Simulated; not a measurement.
## CdI2: computed property card

CdI₂:
```
CELL_PARAMETERS angstrom
      4.26461     0.00000     0.00000
     -2.13231     3.69326     0.00000
      0.00000     0.00000    20.94993
ATOMIC_POSITIONS crystal
  Cd 0.66667 0.33333 0.33310
  Cd 0.33333 0.66667 0.66690
  Cd 0.00000 0.00000 0.00000
  I  0.33333 0.66667 0.08196
  I  0.66667 0.33333 0.91804
  I  0.33333 0.66667 0.41505
  I  0.66667 0.33333 0.58495
  I  0.00000 0.00000 0.25113
  I  0.00000 0.00000 0.74887
```

Space group P-3m1 (No. 164); conventional cell a = 4.2646 Å, b = 4.2646 Å, c = 20.9499 Å, α = 90.00°, β = 90.00°, γ = 120.00°.

Method: plane-wave PAW r²SCAN+D4. Structure relaxed to zero pressure with the same functional. Other levels are named where they apply.

### Cell and energy

```json
{
  "volume_per_atom": "36.66 Å³",
  "density": "5.53 g/cm³",
  "Formation energy from the elements (no fitted shifts)": "-0.72 eV/atom"
}
```

### Electronic structure

```json
{
 "band_gap": "2.67 eV (indirect)",
 "valence_band_maximum": "off the standard path, at k = (0.000, 0.125, 0.203) in fractions of the reciprocal vectors",
 "conduction_band_minimum": "at M (3 equivalent valleys)",
 "smallest_direct_gap_on_the_standard_path": "2.81 eV",
 "electron_effective_mass": "0.35, 0.55, 1.7 mₑ (principal values)",
 "Electron effective mass with spin–orbit coupling": "0.35, 0.56, 1.7 mₑ (principal values)",
 "hole_effective_mass": "0.34, 2.2, 4.2 mₑ (principal values)",
 "Hole effective mass with spin–orbit coupling": "0.49, 0.49, 3.7 mₑ (principal values)",
 "HSE06 gap on the r²SCAN+D4 cell": "3.18 eV",
 "Gap with spin–orbit coupling": "2.37 eV"
}
```

### Mechanics

```json
{
 "Bulk modulus (Birch–Murnaghan fit)": "13.9 GPa",
 "Pressure derivative B′": "11.3",
 "Elastic constants (relaxed ions, GPa)": "C11 = 42.9, C12 = 16.4, C13 = 6.6, C14 = 0.1, C33 = 18.1, C44 = 4.6",
 "mechanical_stability": "stable (all eigenvalues of C positive)",
 "hill_bulk_and_shear_moduli": "16.2 and 8.3 GPa",
 "Young's modulus": "21.3 GPa",
 "Poisson's ratio": "0.28",
 "debye_temperature_from_the_elastic_constants": "123 K"
}
```

### Phonons

```json
{
 "Highest zone-centre frequency (without LO–TO term)": "149 cm^-1",
 "zone_centre_stability": "no imaginary mode at Γ"
}
```

### Charges

```json
{
 "bader_charges": "Cd +0.91, I -0.45 e"
}
```

The workflow started from a Materials Project entry (that database holds measured and hypothetical structures alike); the Crystallography Open Database files this formula in space group No. 164, but the cells were not matched. Whether it is the stable phase at ambient conditions was not checked. The r²SCAN+D4 relaxation kept the symmetry of its start. The references are the lowest solids computed at this level, not always the standard phases. Scalar-relativistic: spin–orbit coupling is off unless named, which matters more the heavier the elements.

Potentials: the later of the program's two PAW sets.
